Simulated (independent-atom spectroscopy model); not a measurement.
**Photoelectron survey of CdCo₂O₄**

Material: CdCo₂O₄, density 6.691 g/cm³ (from a DFT-relaxed cell). Peak areas are calculated for a homogeneous solid (computed cross sections, dipole angular factors, TPP-2M paths, tabulated binding energies of the elements, no chemical shifts). The TPP-2M gap parameter is set to 0, which shortens the paths if the solid is an insulator. Listed are full shells bound by more than 14 eV, with kinetic energy above 150 eV and area above 1 % of the strongest (a doublet is listed only if both partners pass the cuts on binding and kinetic energy, and then whole if its stronger partner passes 1 %); Auger lines and the 2s levels of N, O and F are left out, and shallow levels are bands in real solids.

Conditions: photon energy 1486.7 eV, 54.7° between source and analyser.

```tsv
binding energy (eV)	assignment	relative intensity
58.9	Co 3p3/2	17.4
59.9	Co 3p1/2	9.0
63.9	Cd 4p	15.4
101.0	Co 3s	11.0
109.8	Cd 4s	4.6
405.2	Cd 3d5/2	65.7
411.9	Cd 3d3/2	45.2
532.0	O 1s	59.2
618.4	Cd 3p3/2	40.8
652.6	Cd 3p1/2	19.6
772.0	Cd 3s	12.9
778.1	Co 2p3/2	100.0
793.2	Co 2p1/2	51.0
925.1	Co 2s	34.1
```

Q: How do the shares of the listed intensity compare with the atomic fractions?

A: Co: 45.8 % of the intensity, 28.6 % of the atoms; Cd: 42.0 % of the intensity, 14.3 % of the atoms; O: 12.2 % of the intensity, 57.1 % of the atoms. Subshell cross sections and mean free paths differ from peak to peak.
